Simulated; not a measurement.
Be₁₂W:
```yaml
crystal:
  lattice:
    - [-3.59747, 3.59747, 2.09751]
    - [3.59747, -3.59747, 2.09751]
    - [3.59747, 3.59747, -2.09751]
  atoms:
    - { symbol: Be, position: [0.35069, 0.00000, 0.35069] }
    - { symbol: Be, position: [0.64931, 0.00000, 0.64931] }
    - { symbol: Be, position: [0.50000, 0.50000, 0.50000] }
    - { symbol: Be, position: [0.00000, 0.50000, 0.00000] }
    - { symbol: Be, position: [0.00000, 0.64931, 0.64931] }
    - { symbol: Be, position: [0.00000, 0.35069, 0.35069] }
    - { symbol: Be, position: [0.28966, 0.50000, 0.78966] }
    - { symbol: Be, position: [0.71034, 0.50000, 0.21034] }
    - { symbol: Be, position: [0.50000, 0.00000, 0.00000] }
    - { symbol: Be, position: [0.00000, 0.00000, 0.50000] }
    - { symbol: Be, position: [0.50000, 0.28966, 0.78966] }
    - { symbol: Be, position: [0.50000, 0.71034, 0.21034] }
    - { symbol: W, position: [0.00000, 0.00000, 0.00000] }
```

Relaxed with r²SCAN. Special points in fractions of this cell's reciprocal vectors: Γ (0.000, 0.000, 0.000); X (0.000, 0.000, 0.500); M (-0.500, 0.500, 0.500); Z (0.335, 0.335, -0.335); Z0 (-0.335, 0.665, 0.335); P (0.250, 0.250, 0.250); N (0.000, 0.500, 0.000).

Question: List the band energies nearest the Fermi level at these points for r²SCAN in a plane-wave PAW code.

Answer: In eV from the Fermi level; about four levels below and three above (degenerate sets whole), none deeper than 8.9 eV; points with the same levels are listed once.

```csv
k,below,above
Γ,-3.16 -3.16 -2.01 -0.50,0.96 2.64 2.78 2.78
X,-1.34 -1.18 -0.24 -0.16,0.26 0.36 3.36
M,-3.44 -3.44 -2.65 -2.55 -2.47,0.65 0.65 1.94 1.94
Z,-1.76 -1.76 -1.52 -0.83,0.68 2.12 2.12
P,-1.31 -0.67 -0.66 -0.66,0.99 2.90 2.90
N,-2.69 -2.49 -1.12 -0.23,0.40 0.41 2.18
```

Space group I4/mmm. The first step of the workflow began from a Materials Project structure, measured or hypothetical; the Crystallography Open Database copy checked does not list it. Whether it is the stable phase at ambient conditions was not checked. The r²SCAN relaxation kept the symmetry of its start; whether a distortion lowers the energy is not shown. The run is not spin-polarised. Scalar-relativistic: spin–orbit coupling is off unless named, which matters more the heavier the elements.

Potentials: the later of the program's two PAW sets.
